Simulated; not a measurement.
HfSO:
```yaml
crystal:
  lattice:
    - [5.68060, 0.00000, 0.00000]
    - [0.00000, 5.68060, 0.00000]
    - [0.00000, 0.00000, 5.68060]
  atoms:
    - { symbol: Hf, position: [0.67995, 0.82005, 0.17995] }
    - { symbol: Hf, position: [0.82005, 0.17995, 0.67995] }
    - { symbol: Hf, position: [0.17995, 0.67995, 0.82005] }
    - { symbol: Hf, position: [0.32005, 0.32005, 0.32005] }
    - { symbol: S, position: [0.91880, 0.41880, 0.08120] }
    - { symbol: S, position: [0.58120, 0.58120, 0.58120] }
    - { symbol: S, position: [0.41880, 0.08120, 0.91880] }
    - { symbol: S, position: [0.08120, 0.91880, 0.41880] }
    - { symbol: O, position: [0.40481, 0.59519, 0.09519] }
    - { symbol: O, position: [0.09519, 0.40481, 0.59519] }
    - { symbol: O, position: [0.90481, 0.90481, 0.90481] }
    - { symbol: O, position: [0.59519, 0.09519, 0.40481] }
```

Relaxed with r²SCAN. Independent-particle spectrum: no excitons, no local fields, no scissors shift; 0.1 eV broadening; ε₁ of the summed bands alone.

Task: Tabulate the dielectric function from the unnamed program at the r²SCAN level (PAW).

Result: 

```
E (eV)  ε₁ xx  ε₂ xx
------  -----  -----
0.0      6.62   0.00
0.3      6.63   0.00
0.6      6.67   0.00
0.9      6.73   0.00
1.2      6.83   0.00
1.5      6.95   0.00
1.8      7.11   0.00
2.1      7.33   0.00
2.4      7.60   0.00
2.7      7.95   0.00
3.0      8.43   0.00
3.3      9.09   0.00
3.6     10.12   0.00
3.9     12.30   0.07
4.2     15.21   4.85
4.5     11.94   9.14
4.8     10.53   7.16
5.1     10.21   9.27
5.4      7.34  11.32
5.7      5.38  10.28
6.0      3.78  10.82
6.3      2.99   9.12
6.6      1.45  10.15
6.9      0.95   6.58
7.2      2.29   6.92
7.5      0.74   7.48
7.8      0.55   7.29
8.1      0.83   6.18
8.4      1.09   7.67
8.7     -0.64   6.53
9.0     -0.69   5.74
9.3     -0.70   5.42
9.6     -1.06   4.81
9.9     -1.37   5.24
10.2    -1.61   4.29
10.5    -1.14   3.69
10.8    -0.98   3.43
11.1    -0.66   3.65
11.4    -1.22   3.47
11.7    -1.05   3.39
12.0    -1.24   3.03
```

Task: From ε at 5.0 eV (xx: 10.47 + 8.70i), find n, k, the normal reflectivity and the absorption coefficient.

Result: n = 3.47, k = 1.254, R = 36 %, α = 2kE/ħc = 640000 cm⁻¹.

With all bands, ε∞ without local fields is 6.76.

Space group P2_13. The first step of the workflow began from a Materials Project structure, measured or hypothetical; the Crystallography Open Database copy checked does not list it. Its standing as an ambient phase is unchecked. Symmetry was held in the r²SCAN relaxation; its stability against distortions is not shown here. The run is not spin-polarised. Spin–orbit coupling is left out wherever it is not named.

Potentials: the later of the program's two PAW sets.
